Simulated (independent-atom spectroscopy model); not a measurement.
Simulated ion backscattering from a thin film (Rutherford cross sections with L'Ecuyer screening, mean atomic weights, no energy loss or resonances); ideal resolution, and atoms about as light as the ion give no peak. Conditions: 2.3 MeV ⁴He ions, scattering angle 160°.

Problem. Which composition gives this spectrum?

| energy (keV) | relative intensity |
| --- | --- |
| 1931 | 100.0 |
| 1972 | 84.8 |

In this model the signal per atom, relative to the largest, is 0.786 for the peak at 1931, 1.00 for the peak at 1972.

A. YRu₂
B. Y₃Ru₂
C. Y₃Ru
D. Y₅Ru₂

Solution. B. Assignments: 1931 Y, 1972 Ru. Intensity over signal per atom gives Y 100.0/0.786 ≈ 130, Ru 84.8/1.00 ≈ 85, in the ratio 3 : 2.
